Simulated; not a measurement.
Question: Each is relaxed and computed with plane-wave PAW r²SCAN. Which is the only one with a gap?
A. TbP, rock salt
B. Cr3NiP4, Pm (Pearson symbol mP8)
C. Rb2P2Pd, Cmcm (Rb on 4c, Rb on 4c, P on 8g, Pd on 4a)
D. InPPd5, P4/mmm (In on 1c, P on 1b, Pd on 4i, Pd on 1a)

Answer: C, Rb2P2Pd, Cmcm (Rb on 4c, Rb on 4c, P on 8g, Pd on 4a). Rb2P2Pd: gap 1.25 eV (indirect); InPPd5: metal; TbP: metal; Cr3NiP4: metal. Caveat: open 4f shells can settle in a state that is not the lowest. Spin orders computed, not proven ground states: TbP, rock salt ferromagnetic; Cr3NiP4, Pm (Pearson symbol mP8) ferrimagnetic. Standing as an ambient phase not checked: Rb2P2Pd, Cmcm (Rb on 4c, Rb on 4c, P on 8g, Pd on 4a); InPPd5, P4/mmm (In on 1c, P on 1b, Pd on 4i, Pd on 1a); TbP, rock salt; Cr3NiP4, Pm (Pearson symbol mP8). Perhaps ordered models of mixed-site phases: Cr3NiP4, Pm (Pearson symbol mP8). All cells were relaxed under the symmetry of their starts (and spin orders); stability against distortions was not tested throughout. Rows with no word on spin ran without spin polarisation. No Hubbard U is applied. Spin–orbit coupling is left out wherever it is not named.

Potentials: the later of the program's two PAW sets.
